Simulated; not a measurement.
Formation energy of AuCu3-type AcAg3

Method: PBEsol, scalar-relativistic; no spin polarisation; PAW, 600 eV, Γ-centred 8×8×8 mesh, 0.05 eV Gaussian smearing. The datasets are the program's generated set soft_2.

The start was a prototype's sites filled with these elements, not a measured cell.

Symmetry: Pm-3m, No. 221, cubic system. The conventional cell has a = 4.579 Å, b = 4.579 Å, c = 4.579 Å, α = 90.00°, β = 90.00°, γ = 90.00°. Around Ac (site symmetry m-3m) lie 12 Ag at 3.24 Å. Ag (site symmetry 4/mmm) has 4 Ac at 3.24 Å and 8 Ag at 3.24 Å as nearest neighbours. (Neighbours are counted to 15 % beyond the shortest distance.)

The elements were computed in their standard states with the same datasets, cutoff and functional (metals past bismuth relaxed, though not below 94.5 % of their measured volumes, the rest of the way estimated from pressure and bulk modulus). Total energies depend on the potentials used, so only differences within one code and one set of settings carry meaning.

Energy of the relaxed cell (4 atoms, smearing extrapolated to zero): -38424.839 eV. Elements, in eV/atom: Ac -15858.377, Ag -7522.251.

Question: What is the formation energy?

Answer: [-38424.839 − (1 × -15858.377 + 3 × -7522.251)] / 4 = 0.07 eV/atom, or 7 kJ per mole of atoms.

The value is for 0 K, without zero-point energy. A positive value means that this structure is unstable even against the elements at this level.

No spin–orbit coupling, a notable omission for heavy elements.

Time and hardware: 5 of the runs behind this (PBEsol single point; inputs of 4 atoms) took 4.8 to 19 s of wall time each (median 5 s), on 4 threads (processor not recorded). The program was a development build.
